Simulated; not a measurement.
Relaxed-ion elastic tensor of GaS in space group P6_3/mmc (No. 194; Ga on 4f, S on 4f) in GPa (Voigt order), DFT-r²SCAN+D4 with PAW potentials; density 3.91 g/cm³, 21.63 Å³ per atom.

```csv
,1,2,3,4,5,6
1,123,32.1,9.3,0.0,0.0,0.0
2,32.1,123,9.3,0.0,0.0,0.0
3,9.3,9.3,35.1,0.0,0.0,0.0
4,0.0,0.0,0.0,9.3,0.0,0.0
5,0.0,0.0,0.0,0.0,9.3,0.0
6,0.0,0.0,0.0,0.0,0.0,45.6
```

Task: Is the crystal mechanically stable?

Result: Yes: the smallest eigenvalue of C is 9.3 GPa.

Task: Work out the Voigt, Reuss and Hill averages.

Result: K_V = 42.6, K_R = 28.1, K_H = 35.3; G_V = 28.3, G_R = 16.3, G_H = 22.3 GPa.

Task: Give Young's modulus, Poisson's ratio, Pugh's ratio and the universal anisotropy index.

Result: E = 9KG/(3K + G) = 55.2 GPa; ν = 0.24; K/G = 1.58 (brittle by the Pugh limit of 1.75); A_U = 5G_V/G_R + K_V/K_R − 6 = 4.18.

Task: Estimate the sound speeds and the Debye temperature.

Result: v_l = √((K + 4G/3)/ρ) = 4080 m/s, v_t = √(G/ρ) = 2390 m/s, mean 2650 m/s; Θ = (h/k)(3n/4πV)^(1/3) v_m = 283 K.

Task: Solve the Christoffel equation for the three sound speeds along x, y, z.

Result: Eigenvalues of C_ijkl n_j n_l equal ρv². In km/s, slowest first: x 1.55, 3.42, 5.62; y 1.55, 3.42, 5.62; z 1.55, 1.55, 3.00.

Task: How much does each axis shrink under pressure?

Result: Linear compressibilities β_i = Σ_j S_ij (j = 1 to 3): x 4.9, y 4.9, z 26 per TPa.

Symmetry was held in the r²SCAN+D4 relaxation; phonons on a q-mesh show no instability.

Potentials: the later of the program's two PAW sets.
